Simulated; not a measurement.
## BaSrNb4O12, one structure, two calculations

Cell: a computed structure from the Materials Project (it need not be an observed phase), taken as it stands.

Space group P4/mmm (No. 123); a = 5.7087, c = 8.0711 Å.

| site | Wyckoff | site symmetry | x | y | z |
| --- | --- | --- | --- | --- | --- |
| Ba | 1d | 4/mmm | 0.5000 | 0.5000 | 0.5000 |
| Sr | 1a | 4/mmm | 0.0000 | 0.0000 | 0.0000 |
| Nb | 4i | 2mm. | 0.0000 | 0.5000 | 0.7518 |
| O7 | 8r | ..m | 0.2479 | 0.2479 | 0.7536 |
| O15 | 2e | mmm. | 0.0000 | 0.5000 | 0.5000 |
| O16 | 2f | mmm. | 0.0000 | 0.5000 | 0.0000 |

One atom of each set is listed.

First run. The numbers come from a DFT calculation (PBE, plane waves and PAW, scalar-relativistic, 420 eV cutoff, Γ-centred 4×4×3 k-points, Fermi–Dirac smearing 0.02 eV).

```
site  V_zz (10²¹ V/m²)     η
  Ba              1.30  0.00
  Sr             -0.60  0.00
  Nb              0.69  0.69
  O7             -2.84  0.28
 O15             -2.75  0.39
 O16             -2.86  0.19
```

Second run. The same atoms and settings, except that the cutoff is 350 eV.

**Question.** What does the second run give?

**Answer.** 

```
site   V_zz     η  change of V_zz
  Ba   1.29  0.00           -0.01
  Sr  -0.58  0.00           +0.02
  Nb   0.69  0.68            0.00
  O7  -2.81  0.29           +0.03
 O15  -2.73  0.40           +0.02
 O16  -2.83  0.20           +0.03
```

The largest change of V_zz is on O16, from -2.86 to -2.83. In per cent, |V_zz| changes by -1 on Ba, -3 on Sr, -1 on Nb, -1 on O (all sites that start above 0.5).

At this cell the principal stresses reach 5 GPa in size with PBE, which can matter for small gradients. Without spin–orbit coupling (the program notes it for Ba, Nb and Sr) the gradients can shift by some per cent, and by up to a factor of two, as the program warns.

Timing: of two timed runs behind this (inputs of 18 atoms), the shorter took 24 s of wall time and the longer 31 s, on one thread of Arm Neoverse V2. Launch command: `dft run input.yaml --threads 1 --pin off --max-ram 2560MiB --backend cpu --events-out ev --progress --plain --runs-dir out`. The hosts were shared, and the program was a development build.
